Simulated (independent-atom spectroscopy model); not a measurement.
Simulated without chemical shifts from Dirac-Slater cross sections, dipole angular factors and TPP-2M paths; analyser transmission is flat. The TPP-2M gap parameter is set to 0, which shortens the paths if the solid is an insulator. Listed are full shells bound by more than 14 eV, with kinetic energy above 150 eV and area above 1 % of the strongest (a doublet is listed only if both partners pass the cuts on binding and kinetic energy, and then whole if its stronger partner passes 1 %); Auger lines and the 2s levels of N, O and F are left out, and shallow levels are bands in real solids. Conditions: photon energy 1486.7 eV, 60° between source and analyser; density 4.654 g/cm³.

**Question.** Which composition gives this spectrum?

| binding energy (eV) | relative intensity |
| --- | --- |
| 37.2 | 21.5 |
| 66.2 | 15.6 |
| 66.3 | 11.9 |
| 68.0 | 8.1 |
| 110.8 | 9.7 |
| 162.5 | 44.1 |
| 163.6 | 22.5 |
| 230.9 | 58.3 |
| 512.1 | 100.0 |
| 519.8 | 51.3 |
| 626.7 | 54.7 |
| 852.7 | 83.2 |
| 870.0 | 42.1 |
| 1008.6 | 25.9 |

In this model the signal per atom, relative to the largest, is 0.601 for the peak at 512.1, 1.00 for the peak at 852.7, 0.175 for the peak at 230.9.

A. V₄NiS₈
B. V₃NiS₆
C. V₂Ni₂S₃
D. V₂NiS₄

**Answer.** D. Assignments: 37.2 V 3p, 66.2 Ni 3p3/2, 66.3 V 3s, 68.0 Ni 3p1/2, 110.8 Ni 3s, 162.5 S 2p3/2, 163.6 S 2p1/2, 230.9 S 2s, 512.1 V 2p3/2, 519.8 V 2p1/2, 626.7 V 2s, 852.7 Ni 2p3/2, 870.0 Ni 2p1/2, 1008.6 Ni 2s. Intensity over signal per atom gives V 100.0/0.601 ≈ 170, Ni 83.2/1.00 ≈ 83, S 58.3/0.175 ≈ 330, in the ratio 2 : 1 : 4.
